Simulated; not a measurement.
HfSO in space group P2_13 (No. 198; Hf on 4a, S on 4a, O on 4a) under volume change, r²SCAN in a plane-wave PAW code, atoms relaxed at each volume in a fixed cubic cell.

| V (Å³/atom) | E − E(relaxed) (meV/atom) | P (GPa) | gap on the k-mesh (eV) |
|---|---|---|---|
| 13.904 | 69.3 | 17.55 | 3.15 |
| 14.362 | 29.1 | 10.74 | 3.21 |
| 14.821 | 6.9 | 4.94 | 3.25 |
| 15.279 | 0.0 | 0.01 | 3.29 |
| 15.738 | 6.1 | -4.17 | 3.32 |
| 16.196 | 23.3 | -7.71 | 3.35 |
| 16.654 | 49.7 | -10.67 | 3.38 |

What does a third-order Birch–Murnaghan fit give for V₀, B₀ and B′?

V₀ = 15.28 Å³/atom, B₀ = 151 GPa, B′ = 4.5.

How does the gap respond to pressure near equilibrium?

dE_g/d ln V ≈ 1.2 eV, so dE_g/dP = −(dE_g/d ln V)/B₀ ≈ -8.1 meV/GPa (for the gap sampled on this mesh).

The workflow started from a Materials Project entry (that database holds measured and hypothetical structures alike); the Crystallography Open Database copy checked does not list it. Its standing as an ambient phase is unchecked. The r²SCAN relaxation kept the symmetry of its start; whether a distortion lowers the energy is not shown. No spin polarisation was allowed. Spin–orbit coupling is left out wherever it is not named.

Potentials: the earlier of the program's two PAW sets. The files were generated under PBE; for other functionals the program regenerates the frozen cores, and for LDA and PBEsol the local potential too.
